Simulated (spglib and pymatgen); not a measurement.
An unreduced description of a crystal follows.

```yaml
crystal:
  lattice:
    - [-5.06292, -5.93012, -4.69991]
    - [10.00020, 6.47456, 2.95062]
    - [4.29674, -2.06704, 2.23576]
  atoms:
    - { symbol: Ba, position: [0.27355, 0.42149, 0.28323] }
    - { symbol: Ba, position: [0.48869, 0.13663, 0.56809] }
    - { symbol: S, position: [0.41679, 0.79437, 0.23367] }
    - { symbol: S, position: [0.34545, 0.76375, 0.61765] }
    - { symbol: S, position: [0.20949, 0.08707, 0.94097] }
    - { symbol: S, position: [0.55275, 0.47105, 0.91035] }
```

Problem. Find the space group, the conventional cell and the occupied Wyckoff positions.

Solution. Monoclinic, point group 2/m, Pearson symbol mS12; the primitive cell holds 6 atoms. Sites, in one of the equivalent choices of origin:

Space group C2/c (No. 15); a = 9.3713 Å, b = 4.8074 Å, c = 9.1043 Å, α = γ = 90.00°, β = 117.96°

```
atom  site  symmetry       x       y       z
----  ----  --------  ------  ------  ------
Ba      4e         2  0.0000  0.1424  0.7500
S       8f         1  0.1617  0.6463  0.0204
```

Coordinates from mp-684 of the Materials Project (computed, not measured). (spglib and pymatgen; tolerance 0.01 Å.)
